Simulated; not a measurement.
## Point defect: Ni on a Na site in NaCl

Theory: DFT PBE, scalar-relativistic, plane waves, PAW. Settings: 420 eV cutoff, 2×2×2 k-mesh, shifted by half a step, Gaussian smearing of 0.01 eV, collinear spin.

Host crystal, relaxed:

```
Na Cl
1.0
     0.00000    2.84620    2.84620
     2.84620    0.00000    2.84620
     2.84620    2.84620    0.00000
Na Cl
1 1
Direct
  0.00000 0.00000 0.00000
  0.50000 0.50000 0.50000
```

Supercell of 32 atoms, rows in host cell vectors: 1 -3 1; -3 1 1; 1 1 -3. Atoms relax at the host's cell, keeping the symmetry that the supercell leaves at the site. The cell is small, so energies carry finite-size errors of tenths of an eV. The host's Kohn–Sham gap is 5.00 eV.

Starting moments were lost in some runs.

Defect: Ni on a Na site, charge +1.

Command:

```bash
dft run input.yaml --threads 4 --pin off --max-ram 6144MiB --backend cpu --events-out ev --progress --plain --runs-dir out
```

The input:

```yaml
crystal:
  lattice:
    - [-5.6923955023, 5.6923955023, -5.6923955023]
    - [5.6923955023, -5.6923955023, -5.6923955023]
    - [-5.6923955023, -5.6923955023, 5.6923955023]
  atoms:
    - { symbol: Ni, position: [0.0, 0.25, 0.75], spin: 2.0 }
    - { symbol: Na, position: [0.7531951211, 0.25, 0.9968048789] }
    - { symbol: Na, position: [0.5, 0.25, 0.25] }
    - { symbol: Na, position: [0.2468048789, 0.0031951211, 0.75] }
    - { symbol: Na, position: [0.2468048789, 0.25, 0.5031951211] }
    - { symbol: Na, position: [1.0, 1.0031951211, 0.9968048789] }
    - { symbol: Na, position: [0.7531951211, 0.0031951211, 0.2563902422] }
    - { symbol: Na, position: [0.5, 0.75, 0.75] }
    - { symbol: Na, position: [0.5063902422, 0.0031951211, 0.5031951211] }
    - { symbol: Na, position: [0.2468048789, 0.7436097578, 0.9968048789] }
    - { symbol: Na, position: [0.0, 0.75, 0.25] }
    - { symbol: Na, position: [0.7531951211, 0.4968048789, 0.75] }
    - { symbol: Na, position: [0.7531951211, 0.7563902422, 0.5031951211] }
    - { symbol: Na, position: [0.4936097578, 0.4968048789, 0.9968048789] }
    - { symbol: Na, position: [0.2468048789, 0.4968048789, 0.2436097578] }
    - { symbol: Na, position: [0.0, 0.4968048789, 0.5031951211] }
    - { symbol: Cl, position: [0.7657424557, 0.25, 0.5157424557] }
    - { symbol: Cl, position: [0.5, 0.25, 0.75] }
    - { symbol: Cl, position: [0.2342575443, 0.25, -0.0157424557] }
    - { symbol: Cl, position: [0.0, 0.0157424557, 0.5157424557] }
    - { symbol: Cl, position: [0.0, 0.25, 0.25] }
    - { symbol: Cl, position: [0.7657424557, 0.0157424557, 0.75] }
    - { symbol: Cl, position: [0.5, 0.0, 0.0] }
    - { symbol: Cl, position: [0.25, 0.75, 0.5] }
    - { symbol: Cl, position: [0.25, 0.0, 0.25] }
    - { symbol: Cl, position: [0.0, 0.75, 0.75] }
    - { symbol: Cl, position: [0.75, 0.75, 0.0] }
    - { symbol: Cl, position: [0.5, 0.5, 0.5] }
    - { symbol: Cl, position: [0.5, 0.75, 0.25] }
    - { symbol: Cl, position: [0.2342575443, 0.4842575443, 0.75] }
    - { symbol: Cl, position: [0.0, 0.4842575443, -0.0157424557] }
    - { symbol: Cl, position: [0.75, 0.5, 0.25] }
  host:
    lattice:
      - [0.0, 2.8461977512, 2.8461977512]
      - [2.8461977512, 0.0, 2.8461977512]
      - [2.8461977512, 2.8461977512, 0.0]
    atoms:
      - { symbol: Na, position: [0.0, 0.0, 0.0] }
      - { symbol: Cl, position: [0.5, 0.5, 0.5] }
total_charge: 1
basis:
  ecutwfc: 420
  xc_grid: 2
kpoints:
  mp_grid: { grid: [2, 2, 2], shift: [0.5, 0.5, 0.5] }
hamiltonian:
  xc: pbe
scf:
  occupations: { method: gaussian, width: 0.01 }
output:
  forces: true
  stress: false
  eigenvalues: true
  populations: true
  charged_corrections:
    defect_position: [0.0, 0.25, 0.75]
    epsilon: [[6.5369, 0.0, 0.0], [0.0, 6.5369, 0.0], [0.0, 0.0, 6.5369]]
magnetization:
  spin_polarized: true
relax:
  adjacent_minimum: "off"
  f_tol: 0.025
  max_steps: 45
```

From the output:

```
Warning: RAYON_NUM_THREADS=4 ignored (pool sized by the plan → 4); use --threads N
Crystal: 32 atoms, lattice volume = 737.811 Å³
Basis set: ecut = 420 eV, 14363 PW (Γ), exchange–correlation on 144×144×144 points (8 copies of the dense FFT grid, shifted against one another)
Bands: 165, of which v1, the nominal top of the filled ones, is band 132 counted from 1 (131 counted from 0)
Symmetry: 48 space group operations
Space group: Im-3m (ITA 229), of the structure as read, at distance tolerance 9.0e-5 Å
k-points: 2 of 8
relax step   1: F+E_penalty+E_count = -45465.47072505 eV  Δ(F+E_penalty+E_count) = +0.000e0 eV  max|allowed force component| = 7.440e-1 eV/Å  Δτ_max = 0.0000 Å
relax step   2: F+E_penalty+E_count = -45465.97657048 eV  Δ(F+E_penalty+E_count) = -5.058e-1 eV  max|allowed force component| = 1.645e-2 eV/Å  Δτ_max = 0.1776 Å
relax step   3: F+E_penalty+E_count = -45465.97657145 eV  Δ(F+E_penalty+E_count) = -9.617e-7 eV  max|allowed force component| = 1.645e-2 eV/Å  Δτ_max = 0.0000 Å
SCF converged after 4 iterations
Free energy (F): -45465.976571 eV
E sigma→0 (E₀):  -45465.976571 eV
Fermi energy:    2.627749 eV
```

The relaxation gained 0.51 eV in 3 steps. It took 51 s on 4 threads of Arm Neoverse V2 (shared host), peak memory 2.3 GiB.